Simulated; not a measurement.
Values for one crystal, relaxed and computed with plane-wave PAW PBEsol; other levels are named.

- Volume per atom: 9.94 Å³
- Electronic character: metallic (no gap)
- Young's modulus: 355 GPa
- Density of states at the Fermi level: 0.95 states/eV per atom (mean over ±0.08 eV)
- Pressure derivative B′: 4.6
- Formation energy from the elements (no fitted shifts): -0.41 eV/atom
- Mechanical stability: stable (all eigenvalues of C positive)

**Question.** Which compound is it?
A) Mn3SiN, anti-perovskite
B) SiRh, P2_1/c (Si on 4e, Rh on 4e)
C) Mn5Ge3, P6_3/mcm (Mn on 6g, Mn on 4d, Ge on 6g)
D) MoN, P6/mmm (Mo on 3f, N on 1a, N on 2d)

**Answer.** A, Mn3SiN, anti-perovskite

Space group Pm-3m (anti-perovskite). The start of the workflow was typed in or built on a structure type; neither database checked (COD, Materials Project) lists it. Whether it is the stable phase at ambient conditions was not checked. The PBEsol relaxation kept the symmetry of its start; its stability against distortions is not shown here. Spin order of the final state: ferromagnetic, chosen from 4 collinear starts compared on coarse meshes (ties went to the first, and starts can fall back to one state), not a proven ground state. The volume moved by -19 % from the start of the relaxation. No Hubbard U is applied. The references are the lowest solids computed at this level, not always the standard phases (solids in place of the gases).

Potentials: the later of the program's two PAW sets.
